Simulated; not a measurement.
VSi₂:
```cif
data_Si6V3
_chemical_formula_sum 'Si6 V3'
_space_group_name_H-M_alt 'P6422'
_space_group_IT_number 181
_space_group_name_Hall 'P 64 2 (0 0 2)'
_cell_length_a 4.56562
_cell_length_b 4.56562
_cell_length_c 6.36664
_cell_angle_alpha 90.000
_cell_angle_beta 90.000
_cell_angle_gamma 120.000
loop_
_atom_site_label
_atom_site_type_symbol
_atom_site_symmetry_multiplicity
_atom_site_Wyckoff_symbol
_atom_site_fract_x
_atom_site_fract_y
_atom_site_fract_z
_atom_site_occupancy
Si1 Si 6 i 0.16279 0.32558 0.00000 1
V1 V 3 c 0.50000 0.00000 0.00000 1
```

Relaxed at zero pressure with PBE in a plane-wave PAW code.

### Question
The volume is lowered by 9 % and shape and atoms relax at that volume. What pressure results, and how do the axes share the change?

### Answer
20.1 GPa; a -3.3 %, b -3.3 %, c -2.6 %; the energy rises by 66 meV/atom.

### Question
Give the new structure.

### Answer

Space group P6₄22 (No. 181); a = b = 4.4135 Å, c = 6.1998 Å, α = β = 90.00°, γ = 120.00°

```csv
atom,site,symmetry,x,y,z
Si,6i,..2,0.1634,0.3268,0.0000
V,3c,222,0.5000,0.0000,0.0000
```

The phase is kept; no other phase was compared at this pressure.

Space group P6_422. The workflow started from an entry of the Crystallography Open Database (COD). Its standing as an ambient phase is unchecked. Symmetry was held in the PBE relaxation; its stability against distortions is not shown here. The workflow began spin-polarised and lost its moments.

Potentials: the later of the program's two PAW sets.
